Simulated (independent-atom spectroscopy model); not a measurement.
# Electron-excited X-ray lines of Dy₂SeO₂

Material: Dy₂SeO₂, density 8.422 g/cm³ (from a DFT-relaxed cell). Calculated thin-foil intensities (RBEB ionisation, xraylib yields and rates) for an ideal detector. Only a fixed set of main lines is modelled (Kα, Kβ; from Sc Lℓ, Lη, Lα, Lβ1-4,6,15, Lγ1-3; from Gd Mα and Mβ, which are rough), and Siegbahn partners within 80 eV are merged at their weighted mean. Lines under 0.5 % are left out.

Input settings:

```yaml
task: "edx"
elements: ["Dy", "Se", "O"]
counts: [2, 1, 2]
density: 8.422   # g/cm^3
beam_energy: 100.0   # keV
range_end: 40   # keV
```

Conditions: 100 keV beam, spectrum up to 40 keV.

Peaks as energy (keV) (assignment, relative intensity): 0.525 (O Kα1,2, 61.4), 1.204 (Se Lℓ, 2.6), 1.245 (Se Lη, 1.0), 1.291 (Dy Mα1,2, 77.6), 1.328 (Dy Mβ, 29.4), 1.379 (Se Lα1,2, 58.9), 1.419 (Se Lβ1, 25.2), 1.490 (Se Lβ3,4, 3.4), 5.743 (Dy Lℓ, 4.2), 6.491 (Dy Lα1,2, 100.0), 6.534 (Dy Lη, 1.2), 7.204 (Dy Lβ4, 8.3), 7.248 (Dy Lβ1, 43.5), 7.370 (Dy Lβ3, 11.6), 7.374 (Dy Lβ6, 0.99), 7.636 (Dy Lβ2,15, 16.9), 8.426 (Dy Lγ1, 7.6), 8.737 (Dy Lγ2,3, 4.8), 11.208 (Se Kα1,2, 37.2), 12.494 (Se Kβ1,3, 5.6).
